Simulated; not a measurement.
Take a crystal in which C has been replaced by Si on all its sites, with the cell rescaled by a rough guess (in some cases also distorted within its space group) and nothing relaxed:

```
Si
1.0
     3.05449    0.00000    0.00000
    -1.52724    2.64526    0.00000
     0.00000    0.00000    8.39675
Si
4
Direct
  0.00000 0.00000 0.00000
  0.00000 0.00000 0.50000
  0.33333 0.66667 0.00500
  0.66667 0.33333 0.50500
```

The calculation used an electronic-structure code, DFT PBE, scalar-relativistic, plane waves, PAW.

Cutoff 420 eV; k points 15×15×6 on the computed 4-atom cell (Γ-centred); Gaussian smearing, width 0.10 eV; no spin polarisation.

(1) What pressure does the cell carry?

(2) Is it a metal on this mesh?

Results:

(1) The pressure is 147.5 GPa (positive in compression), so the cell would expand.

(2) Yes, a band crosses the Fermi level.

This form isn't the element's structure at ambient conditions. 

Time and hardware: the PBE single point behind this (4 atoms in its input) took 11 s of wall time on one thread (processor not recorded). The program was a development build.
